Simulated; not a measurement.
**Ho3O: competing structures**

Computed with DFT PBE, scalar-relativistic, plane waves, PAW, and for the lanthanide a 4f-in-core norm-conserving potential. All cells share a 690 eV cutoff and Γ-centred k meshes spaced at most about 0.3 Å⁻¹ (about 0.25 or finer for metals, 2π included). No spin polarisation.

Energies over the elements count from the elements' standard structures at the same level (O₂ as a molecule), with no fitted energy shifts.

Temperature and zero-point effects are left out. Larger cells and other orderings weren't all tried, so the list isn't exhaustive. In P6/mmm at 27.5 Å³/atom, P6/mmm at 33.1 Å³/atom, Pm-3m, Fm-3m an odd number of valence electrons (the lanthanide is held trivalent, its 4f shell in the core) allows no gap without spin; another valence of the lanthanide, a larger cell or a magnetic state could open one.

Invented guesses were relaxed alike, and ends that match in structure were merged. ΔE counts from the first row. Coordination counts Ho atoms around O (those within 1.25 times the shortest such distance or 1.15 times the sum of covalent radii, 1.27 where that leaves under three; a plus sign parts nearer from farther groups; the shortest distance is added where it exceeds 1.18 times the sum of covalent radii). The ends were matched against large subsets of the Crystallography Open Database and the Materials Project, so a missing match doesn't prove that a structure is unreported.

| # | reached from | type and space group | atoms | Å³/atom | coordination | ΔE (meV/atom) | gap on mesh (eV) | in databases |
| --- | --- | --- | --- | --- | --- | --- | --- | --- |
| 1 | Li3N type (P6/mmm) | P6/mmm (No. 191) | 4 | 27.5 | O 2+6 | 0 | 0.00 | no match |
| 2 | random cell | P6/mmm (No. 191) | 4 | 33.1 | O 2 | 442 | 0.00 | no match |
| 3 | Zr3Sn type (Pm-3n) | Pm-3n (No. 223) | 8 | 23.8 | O 12 from 3.2 Å | 750 | 0.00 | no match |
| 4 | TbGa3 type (Pm-3m) | Pm-3m (No. 221) | 4 | 23.5 | O 12 from 3.2 Å | 853 | 0.00 | no match |
| 5 | LiCu3 type (Fm-3m) | BiF3 (D0_3), Fm-3m (No. 225) | 4 | 24.0 | O 8+6 from 3.1 Å | 1043 | 0.00 | no match |

The lowest: Space group P6/mmm (No. 191), hexagonal, a = 5.547 Å, c = 4.131 Å. Ho on a site of symmetry 6/mmm is surrounded by 2 O at 2.07 Å, 12 Ho at 3.81 Å and 2 Ho at 4.13 Å; Ho on a site of symmetry -6m2 is surrounded by 3 O at 3.20 Å, 3 Ho at 3.20 Å, 6 Ho at 3.81 Å and 2 Ho at 4.13 Å; O is surrounded by 2 Ho at 2.07 Å and 6 Ho at 3.20 Å. Its energy over the elements is −0.73 eV/atom. Whether it is stable depends on the other phases of the system, which aren't compared here. An observed structure of this formula, if there is one, may be missing.

```
Ho O
1.0
     5.54710    0.00000    0.00000
    -2.77355    4.80393    0.00000
     0.00000    0.00000    4.13140
Ho O
3 1
Direct
  0.00000 0.00000 0.50000
  0.33333 0.66667 0.00000
  0.66667 0.33333 0.00000
  0.00000 0.00000 0.00000
```

The second: Space group P6/mmm (No. 191), hexagonal, a = 6.073 Å, c = 4.148 Å. Around Ho on a site of symmetry -6m2 lie 6 Ho at 3.51 Å, 6 O at 4.07 Å and 2 Ho at 4.15 Å; Ho on a site of symmetry 6/mmm has 2 O at 2.07 Å, 6 Ho at 3.51 Å and 2 Ho at 4.15 Å; O is surrounded by 2 Ho at 2.07 Å and 12 Ho at 4.07 Å. Counting Ho atoms around O, the first has O 2+6 and the second has O 2. Cells relaxed within their symmetry can be saddle points.

```
Ho O
1.0
     6.07263    0.00000    0.00000
    -3.03632    5.25906    0.00000
     0.00000    0.00000    4.14767
Ho O
3 1
Direct
  0.33333 0.66667 0.00000
  0.66667 0.33333 0.00000
  0.00000 0.00000 0.00000
  0.00000 0.00000 0.50000
```

Some types were kept out of the candidates beforehand, so the set may lack a known form.

The lanthanide is trivalent by construction, without f bands, f moments or other valences. The reference runs of the other elements, and any phases without the lanthanide, used 420 eV, which shifts energies against them by under 10 meV/atom. The lanthanide's reference is the lowest of its hcp, dhcp and fcc cells.
